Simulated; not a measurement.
The relaxed structure here is a generated cell of Si2Ni: the first start was made by placing the elements on the sites of a structure type, and the end was not matched to a known phase here, so it may be hypothetical. Known forms of Si2Ni include space group No. 225.

One stationary structure of Si2Ni. Space group I4/mcm (No. 140). All values below come from PBEsol (plane waves to 420 eV, PAW, scalar-relativistic).

Space group I4/mcm (No. 140); a = b = 5.500 Å, c = 4.831 Å, α = β = γ = 90.00°

```csv
atom,site,symmetry,x,y,z
Si,8h,m.2m,0.1554,0.3446,0.0000
Ni,4a,422,0.0000,0.0000,0.2500
```
(The calculation used a cell of 6 atoms; values per cell refer to that cell.)

For Si2Ni, the volume per atom is 12.18 Å³. The band gap is no gap (metallic), the density of states at the Fermi level comes out as about 0.31 states/eV/atom (0.05 eV Fermi–Dirac broadening, 13×13×13 k-mesh) and the magnetic moment is zero (the starting moments vanished). The shortest distances comes out as Ni–Si 2.40 Å; Ni–Ni 2.42 Å; Si–Si 2.42 Å and the k-mesh is 13×13×13.

Band energies at high-symmetry points (eV from the Fermi level; labels of this space group; no spin-orbit coupling), from −5 eV up to 1.8 eV:

| point | energies |
|---|---|
| Γ | -4.95 -4.95 -4.82 -4.76 -3.90 -3.56 -3.56 -3.42 -2.98 -2.95 -2.82 -2.28 -2.28 -0.89 -0.38 0.01 0.01 |
| X | -4.97 -4.92 -3.72 -3.45 -3.42 -2.98 -2.78 -2.75 -2.35 -2.28 -0.24 0.29 1.69 |
| M | -4.21 -3.78 -3.55 -3.12 -2.75 -2.34 -2.34 -0.97 0.19 0.40 1.65 1.65 |
| Z | -4.35 -3.74 -3.54 -3.14 -2.74 -2.38 -2.38 -1.00 -0.12 0.29 1.01 1.01 |
| Z0 | -4.35 -3.74 -3.54 -3.14 -2.74 -2.38 -2.38 -1.00 -0.12 0.29 1.01 1.01 |
| P | -4.36 -4.36 -4.28 -4.28 -4.06 -4.06 -3.71 -3.71 -3.25 -3.25 -1.67 -1.67 0.35 0.35 0.88 0.88 |
| N | -4.43 -4.43 -3.85 -3.85 -3.72 -3.72 -2.87 -2.87 -2.26 -2.26 -0.72 -0.72 1.62 1.62 |

No spin polarisation in the result: the starting moments vanished. A magnetic state may lie lower.

The run could not lose the symmetry of its start, so the end can be a saddle point.
